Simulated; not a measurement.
Defects and dopants in EuIn2Au

Calculated with a plane-wave PAW code (scalar-relativistic, PAW set soft_2), not measured. The host crystal, relaxed (Kohn–Sham gap 0.00 eV):

```cif
data_structure
_symmetry_space_group_name_H-M 'Cmcm'
_symmetry_Int_Tables_number 63
_cell_length_a 4.7163
_cell_length_b 11.1647
_cell_length_c 7.6485
_cell_angle_alpha 90.000
_cell_angle_beta 90.000
_cell_angle_gamma 90.000
_cell_volume 402.74
loop_
_atom_site_label
_atom_site_type_symbol
_atom_site_symmetry_multiplicity
_atom_site_Wyckoff_symbol
_atom_site_fract_x
_atom_site_fract_y
_atom_site_fract_z
_atom_site_occupancy
Eu1 Eu 4 c 0.00000 0.07743 0.25000 1
In1 In 8 f 0.00000 0.36489 0.05071 1
Au1 Au 4 c 0.50000 0.29078 0.25000 1
```

Atoms are relaxed in small periodic supercells at the host's cell. Formation energies are those of the neutral defect, with atoms from and to the elements' standard states and no corrections; they are left out where an element with a U changes, an open 4f shell is known to end too high at times, atoms moved far or the cell holds a carrier in a band. Distances are those to the atoms of the nearest element, out to 1.25 times the shortest (mean and range); atoms of other elements can lie among them. They are left out where the atom moved off its site or the cell is too small to hold the shell. Moments under 0.05 μB aren't shown.

| defect | method | host atoms | formation energy (eV) | moment on the added atom (μB) | nearest element, host → defect (Å) | notes |
| --- | --- | --- | --- | --- | --- | --- |
| Au interstitial | PBE | 24 | – | – | 2 Eu: 2.40 → 2.90 | a b |
| Mn on an Au site | PBE | 24 | 1.81 | 3.48 | 6 In: 2.91 (2.88 to 2.93) → 2.85 (2.81 to 2.87) | – |
| In vacancy | PBE | 24 | 1.05 | – | 3 Au: 2.91 (2.88 to 2.93) → 2.99 (2.96 to 3.02) | – |

Notes: a, most atoms moved far, the host may distort by itself; b, one start site alone, and another structure may lie lower.

Caveats: 4f shell without a U, which puts 4f levels too near the Fermi level; one start alone; open f or d shells may hold a state above the lowest; small cells.

Wall-clock times, where recorded: PBE single point (3 runs, 24 atoms), 52 s to 3.7 min each; PBE cell relaxation (3 runs, 8 atoms), 62 s to 3.9 min each; PBE relaxation (3 runs, 23 to 25 atoms), 9.2 to 35 min each. They ran on 8 threads of Arm Neoverse N1 or Intel Xeon 6975P-C (Granite Rapids). Launch command: `dft run input.yaml --threads 8 --pin off --max-ram 14336MiB --backend cpu --events-out ev --progress --plain --runs-dir out`. Each time covers all that its run computed. The machines were shared with other jobs. The program was a development build.
